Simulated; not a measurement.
Co$_{2}$Si:
```xyz
6
Lattice="3.4480 0.0000 0.0000 0.0000 3.4480 0.0000 0.0000 0.0000 5.6696" Properties=species:S:1:pos:R:3 pbc="T T T"
Co     0.0000     0.0000     0.0000
Co     1.7240     1.7240     0.0000
Co     1.7240     0.0000     1.9283
Co     0.0000     1.7240     3.7412
Si     1.7240     0.0000     4.1814
Si     0.0000     1.7240     1.4882
```
The run is spin-polarised; directions of the spins, atom by atom: ↑ ↑ ↑ ↑ 0 0.

Relaxed with r²SCAN. Special points in fractions of this cell's reciprocal vectors: Γ (0.000, 0.000, 0.000); X (0.000, 0.500, 0.000); M (0.500, 0.500, 0.000); Z (0.000, 0.000, 0.500); R (0.000, 0.500, 0.500); A (0.500, 0.500, 0.500).

Question: List the band energies nearest the Fermi level at these points for plane-wave PAW r²SCAN.

Answer: In eV from the Fermi level; about four levels below and three above (degenerate sets whole), none deeper than 8.9 eV; points with the same levels are listed once.

```csv
k,below,above
Γ ↑,-0.75 -0.33 -0.33 -0.07,4.26 4.73 4.73
X ↑,-1.77 -1.77 -0.68 -0.68,0.55 0.55 4.55 4.55
M ↑,-1.39 -1.39 -0.02 -0.02,0.08 0.08 0.26 0.26
Z ↑,-1.59 -1.21 -0.75 -0.07,1.62 1.62 2.43 2.43
R ↑,-1.56 -1.56 -1.37 -1.37,3.02 3.02 5.19 5.19
A ↑,-1.47 -1.47 -1.38 -1.38,0.05 0.05 0.97 0.97
Γ ↓,-1.39 -1.39 -1.27 -0.95 -0.93,0.09 0.16 0.16
X ↓,-0.96 -0.96 -0.66 -0.66,0.19 0.19 0.61 0.61
M ↓,-1.17 -1.17 -0.70 -0.70,0.12 0.12 1.15 1.15
Z ↓,-1.08 -1.08 -0.73 -0.72 -0.72,0.19 0.34 1.56
R ↓,-1.11 -1.11 -0.57 -0.57,0.31 0.31 0.34 0.34
A ↓,-1.04 -1.04 -1.04 -1.04 -0.72 -0.72,0.15 0.15 0.69 0.69
```

Space group P4/nmm. A made-up cell: these elements were put on the sites of a structure type; neither database checked (COD, Materials Project) lists it. COD files the formula under space group No. 62. Whether it is the stable phase at ambient conditions was not checked. The cell was relaxed with r²SCAN under the symmetry of its start; its stability against distortions is not shown here. Magnetic state: ferromagnetic, reached from both collinear starts tried (the antiparallel one fell back to it), so no other order was compared; not a proven ground state. Other orbital occupations within this spin state were not tried.

Potentials: the later of the program's two PAW sets.
